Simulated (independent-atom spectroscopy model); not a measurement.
k-ratios are calculated against notional pure-element standards by Monte Carlo with 8000 tracks; absorption is included, secondary fluorescence is not, and H to Be give no line.

Question: At 15 keV and take-off angle 52.5° a compound of density 8.538 g/cm³ gives the k-ratios La Lα 0.278, Cu Kα 0.148, Ni Kα 0.571. It holds only these elements. What is its simplest formula?

Answer: The composition follows by iterating the matrix correction: LaCuNi₄, with mass fractions La 31.8 %, Cu 14.5 %, Ni 53.7 %. The matrix corrections, mass fraction over k-ratio, are La 1.14, Cu 0.98, Ni 0.94; the escaping fractions of the generated X-rays are La 0.96, Cu 0.98, Ni 0.97.

Run: 0.54 s of CPU time on 1 thread of Intel(R) Xeon(R) Processor @ 2.60GHz (shared host), peak memory 0.87 GiB. The time includes the standards where they had not yet been cached.
